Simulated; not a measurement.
# Be₂Fe and its competing phases

The calculation used DFT PBE, scalar-relativistic, plane waves, PAW. All cells share a 420 eV cutoff and Γ-centred k meshes spaced at most about 0.3 Å⁻¹ (about 0.25 or finer for metals, 2π included). Spin is collinear.

Energies over the elements count from the elements' standard structures at the same level, with no fitted energy shifts.

Temperature and zero-point effects are left out. Another magnetic order may lie lower.

The competitors are the elements and 3 reference phases of this chemical system (from databases or known types: Be12Fe, Be2Fe, Be3Fe), relaxed at the same level; other known phases may be missing.

The candidate was reached from: SrF2 type (Fm-3m).

```yaml
crystal:
  lattice:
    - [0.00000, 2.55085, 2.55085]
    - [2.55085, 0.00000, 2.55085]
    - [2.55085, 2.55085, 0.00000]
  atoms:
    - { symbol: Be, position: [0.25000, 0.25000, 0.25000] }
    - { symbol: Be, position: [0.75000, 0.75000, 0.75000] }
    - { symbol: Fe, position: [0.00000, 0.00000, 0.00000] }
```

Task: Where does it stand against these competitors?

Result: Not the lowest form: another structure of the same formula lies lower. Its formation energy is 0.612 eV/atom. The lowest competing phase at this composition is this:

```
phase         space group             source  share of atoms  ΔE_f (eV/atom)
Be2Fe  P6_3/mmc (No. 194)  Materials Project          1.0000          -0.276
```

The candidate lies 0.89 eV/atom above this phase. The candidate matches no cell in the subsets of the Crystallography Open Database and the Materials Project at hand. The margin is far too high for a likely synthesis. It has the fluorite type. It carries parallel moments up to 1.7 μB.
